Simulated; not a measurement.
ZrP4Si2:
```
CELL_PARAMETERS angstrom
      3.61201     0.00000     0.00000
     -1.80601     3.12809     0.00000
      0.00000     0.00000    45.00000
ATOMIC_POSITIONS crystal
  P  0.33333 0.66667 0.39429
  Si 0.66667 0.33333 0.41571
  P  0.66667 0.33333 0.46508
  Zr 0.00000 0.00000 0.50000
  P  0.33333 0.66667 0.53492
  Si 0.33333 0.66667 0.58429
  P  0.66667 0.33333 0.60571
```
The layer is periodic in x and y and isolated along z.

Relaxed with PBE.

**Question.** All from PBE (plane waves, PAW), unless another level is named. Give the electronic character.

**Answer.** metallic.

**Question.** Give the work function.

**Answer.** 5.07 eV.

**Question.** Predict the gap with spin–orbit coupling.

**Answer.** none.

Space group P-3m1 (MA2Z4 (octahedral core, outer Z over the far inner Z)-type). The layer was typed in or built on a layer type; whether it exists free-standing was not checked. The PBE relaxation kept the symmetry of its start; whether a distortion lowers the energy is not shown. No spin polarisation was allowed. Scalar-relativistic: spin–orbit coupling is off unless named, which matters more the heavier the elements.

Potentials: the later of the program's two PAW sets.
